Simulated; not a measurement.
The cell whose phonons are given is a generated cell of P: the first start was made by placing the elements on the sites of a structure type, and the end was not matched to a known phase here, so it may be hypothetical. Known forms of P include space group No. 64.

Phonons of a relaxed structure of P by density-functional perturbation theory (low response-accuracy setting, no LO–TO term) at Γ and zone-boundary points with q components 0 or ½ of the primitive reciprocal vectors. Method: r2SCAN (plane waves to 500 eV, PAW, scalar-relativistic). Γ-centred k-mesh 22×22×22, Fermi–Dirac smearing 0.05 eV. The values are rounded to 5 cm⁻¹; in metals and narrow-gap cells they move by 10 % and more with mesh and smearing.

```
CELL_PARAMETERS angstrom
     -2.46341     2.46341     1.23554
      2.46341    -2.46341     1.23554
      2.46341     2.46341    -1.23554
ATOMIC_POSITIONS crystal
  P  0.75000 0.25000 0.50000
  P  0.00000 0.00000 0.00000
```

Space group I4₁/amd (No. 141), AFLOW prototype A_tI4_141_a (A5, as in Sn).

Q: Is this structure dynamically stable at those wavevectors?

A: It is dynamically unstable: imaginary modes at N (½, 0, 0) (210i cm⁻¹), M (½, ½, ½) (95i cm⁻¹).

Q: Give the phonon wavenumbers.

A: 
```csv
q,wavenumbers (cm⁻¹; i marks imaginary)
Γ,"0 (×3), 165, 220 (×2)"
"N (½, 0, 0)","210i, 175i, 85, 180, 195, 260"
"X (½, ½, 0)","85 (×2), 190 (×2), 245 (×2)"
"M (½, ½, ½)","95i (×2), 115 (×2), 165 (×2)"
```

Q: The atoms are displaced along the most unstable mode at M (½, ½, ½) (one member of a degenerate set) (largest move 0.15 Å) and cell and atoms are relaxed. What results?

A: The pattern moves P by 1.00 (largest amplitude of each element, relative to the largest of all) and lowers the symmetry to Pmna (No. 53) in a cell of 4 atoms. On relaxation it ends in Pmna (No. 53), which differs from the parent in cell or symmetry but not in energy within the accuracy of the k-meshes; volume +3.3 %.

Space group Pmna (No. 53); a = 4.860 Å, b = 5.045 Å, c = 2.527 Å, α = 90.00°, β = 90.00°, γ = 90.00°

```
atom  site  symmetry       x       y       z
----  ----  --------  ------  ------  ------
P       4h       m..  0.0000  0.2239  0.3636
```

No spin polarisation in the result.
